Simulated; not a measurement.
## MoRu: computed property card

MoRu:
```yaml
crystal:
  lattice:
    - [2.74544, 0.00000, 0.00000]
    - [0.00000, 2.74544, 0.00000]
    - [0.00000, 0.00000, 3.80658]
  atoms:
    - { symbol: Ru, position: [0.00000, 0.00000, 0.00000] }
    - { symbol: Mo, position: [0.50000, 0.50000, 0.50000] }
```

Space group P4/mmm (No. 123), L1₀ or tetragonal B2; conventional cell a = 2.7454 Å, b = 2.7454 Å, c = 3.8066 Å, α = 90.00°, β = 90.00°, γ = 90.00°.

Method: plane-wave PAW PBEsol. The cell and atoms are relaxed at this level. Other levels are named where they apply.

**Cell and energy**

Volume per atom: 14.35 Å³
Density: 11.40 g/cm³
Formation energy from the elements (no fitted shifts): 6.2 kJ/mol of atoms

**Electronic structure**

- Electronic character: metallic (no gap)
- Density of states at the Fermi level: 1.1 states/eV per atom (mean over ±0.08 eV)
- Gap with spin–orbit coupling: none (metallic)

**Mechanics**

- Bulk modulus (Birch–Murnaghan fit): 304 GPa
- Pressure derivative B′: 4.4
- Elastic constants (relaxed ions, GPa): C11 = 531, C12 = 128, C13 = 244, C33 = 440, C44 = 166, C66 = 82.3
- Mechanical stability: stable (all eigenvalues of C positive)
- Hill bulk and shear moduli: 304 and 134 GPa
- Young's modulus: 350 GPa
- Poisson's ratio: 0.31
- Debye temperature from the elastic constants: 469 K

**Phonons**

Highest zone-centre frequency: 6.47 THz
Zone-centre stability: no imaginary mode at Γ

The start of the workflow was typed in or built on a structure type; neither database checked (COD, Materials Project) lists it. Its standing as an ambient phase is unchecked. The PBEsol relaxation kept the symmetry of its start. No spin polarisation was allowed. As this level gives no gap, shear constants depend on the k-mesh and smearing (Fermi–Dirac, 0.1 eV here). As this level gives no gap, phonon frequencies hold no LO–TO term and depend on the k-mesh and smearing (Fermi–Dirac, 0.1 eV here). Axis ratios of metals converge slowly with the k-mesh, so a and c are less sure than the volume. On the denser mesh and wider smearing of the elastic run this cell carries a stress of 0.3 GPa. The references are the lowest solids computed at this level, not always the standard phases. Spin–orbit coupling is left out wherever it is not named.

Potentials: the earlier of the program's two PAW sets. The files were generated under PBE; for other functionals the program regenerates the frozen cores, and for LDA and PBEsol the local potential too.
